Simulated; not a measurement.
Computed properties of Mn

Mn:
```cif
data_Mn2
_chemical_formula_sum 'Mn2'
_space_group_name_H-M_alt 'P 1'
_space_group_IT_number 1
_cell_length_a 3.91369
_cell_length_b 3.91369
_cell_length_c 3.91369
_cell_angle_alpha 60.000
_cell_angle_beta 60.000
_cell_angle_gamma 60.000
loop_
_space_group_symop_operation_xyz
  'x, y, z'
loop_
_atom_site_label
_atom_site_type_symbol
_atom_site_fract_x
_atom_site_fract_y
_atom_site_fract_z
_atom_site_occupancy
Mn1 Mn 0.50000 0.50000 0.50000 1
Mn2 Mn 0.25000 0.25000 0.25000 1
```
Starting moments (μB, in the order of the atoms Mn Mn): 4.0 -4.0.

Space group Fd-3m (No. 227), diamond; conventional cell a = 5.5348 Å, b = 5.5348 Å, c = 5.5348 Å, α = 90.00°, β = 90.00°, γ = 90.00°.

Method: r²SCAN (plane waves, PAW). Geometry: relaxed at this level of theory. Other levels are named where they apply.

Cell and energy:

```yaml
volume_per_atom: 21.19 Å³
density: 4.30 g/cm³
```

Electronic structure:

```yaml
electronic_character: metallic (no gap)
Density of states at the Fermi level: 0.58 states/eV per atom (mean over ±0.08 eV)
```

Magnetism:

```yaml
magnetic_order: antiferromagnetic
net_moment: 0.00 μB per atom
```

Mechanics:

```yaml
Bulk modulus (Birch–Murnaghan fit): 255 kbar
Pressure derivative B′: 4.6
```

The start of the workflow was typed in or built on a structure type; neither database checked (COD, Materials Project) lists it. It is not the phase usual at ambient conditions (space group No. 217). The cell was relaxed with r²SCAN under the symmetry of its start, as lowered by the spin order; whether a distortion lowers the energy is not shown. The final state is antiferromagnetic, chosen from 4 collinear starts compared on coarse meshes (ties went to the first, and starts can fall back to one state), not a proven ground state. Other orbital occupations within this spin state were not tried. For itinerant 3d metals, meta-GGAs of the SCAN family and hybrids are commonly reported to give too large moments. Point labels and valley counts follow the cell and symmetry of the run, lower than the named group.

Potentials: the later of the program's two PAW sets.
